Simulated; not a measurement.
# LiNbO2 and the effect of the functional

```cif
data_structure
_symmetry_space_group_name_H-M 'P 1'
_symmetry_Int_Tables_number 1
_cell_length_a 2.9210
_cell_length_b 2.9210
_cell_length_c 10.4590
_cell_angle_alpha 90.000
_cell_angle_beta 90.000
_cell_angle_gamma 120.000
_cell_volume 77.28
loop_
_atom_site_label
_atom_site_type_symbol
_atom_site_fract_x
_atom_site_fract_y
_atom_site_fract_z
_atom_site_occupancy
Nb1 Nb 0.66667 0.33333 0.25000 1
Nb2 Nb 0.33333 0.66667 0.75000 1
O1 O 0.66667 0.33333 0.87150 1
O2 O 0.33333 0.66667 0.37150 1
O3 O 0.66667 0.33333 0.62850 1
O4 O 0.33333 0.66667 0.12850 1
Li1 Li 0.00000 0.00000 0.50000 1
Li2 Li 0.00000 0.00000 0.00000 1
```

Kept alike: task equation of state; k mesh 10 × 10 × 3; occupations fermi-dirac, width 0.05 eV; no spin polarisation. Program: an electronic-structure code, built-in PAW. Cutoffs run from 420 to 500 eV. The mesh is that of the run's cell of 8 atoms. No spin-orbit coupling.

| functional | volume (Å³/atom) | bulk modulus (GPa) |
| --- | --- | --- |
| LDA | 9.423 | 242.5 |
| PBEsol | 9.657 | 226.6 |
| r2SCAN | 9.783 | 226.5 |

Volume and modulus come from cells scaled at fixed shape and fractions; off cubic symmetry such a modulus can lie above the relaxed one. All rows use potentials made for PBE.

Problem. What does the functional change here?

Solution. The volume runs from 9.423 (LDA) to 9.783 Å³/atom (r2SCAN). The bulk modulus runs from 226.5 (r2SCAN) to 242.5 GPa (LDA).

Wall times with 8 atoms in the input: LDA equation of state, 10 s on 4 threads of Arm Neoverse V1; PBEsol equation of state, 11 s on 4 threads of Intel Xeon Platinum 8488C (Sapphire Rapids); r2SCAN equation of state, 22 s on 4 threads of Intel Xeon Platinum 8259CL (Skylake/Cascade Lake). This isn't a like-for-like benchmark. The hosts were shared, and the program was a development build.
